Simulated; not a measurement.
A starting guess for AlGa3N4:

```
CELL_PARAMETERS angstrom
      3.16975     0.00000     0.00000
     -1.58487     2.74508     0.00000
      0.00000     0.00000    10.26886
ATOMIC_POSITIONS crystal
  Ga 0.66667 0.33333 0.00000
  N  0.66667 0.33333 0.19245
  Ga 0.00000 0.00000 0.25322
  N  0.00000 0.00000 0.44567
  Ga 0.66667 0.33333 0.50645
  N  0.66667 0.33333 0.69890
  Al 0.00000 0.00000 0.75967
  N  0.00000 0.00000 0.94232
```

Q: What pressure and largest force component does plane-wave PAW PBEsol find here?

A: -0.1 GPa and 1.19 eV/Å.

Q: Cell and atoms are relaxed under the start's symmetry. What changes?

A: The volume shrinks by 0.2 % and the energy changes by -7 meV/atom; space group P3m1. Structure at the end of this first relaxation, on a coarse k-mesh:
```
CELL_PARAMETERS angstrom
      3.16474     0.00000     0.00000
     -1.58237     2.74074     0.00000
      0.00000     0.00000    10.28314
ATOMIC_POSITIONS crystal
  Ga 0.66667 0.33333 0.00290
  N  0.66667 0.33333 0.19297
  Ga 0.00000 0.00000 0.25549
  N  0.00000 0.00000 0.44563
  Ga 0.66667 0.33333 0.50855
  N  0.66667 0.33333 0.69906
  Al 0.00000 0.00000 0.75485
  N  0.00000 0.00000 0.93924
```

The start of the workflow was typed in or built on a structure type; neither database checked (COD, Materials Project) lists it. Its standing as an ambient phase is unchecked. The cell was relaxed with PBEsol under the symmetry of its start; whether a distortion lowers the energy is not shown.

Potentials: the earlier of the program's two PAW sets. The files were generated under PBE; for other functionals the program regenerates the frozen cores, and for LDA and PBEsol the local potential too.
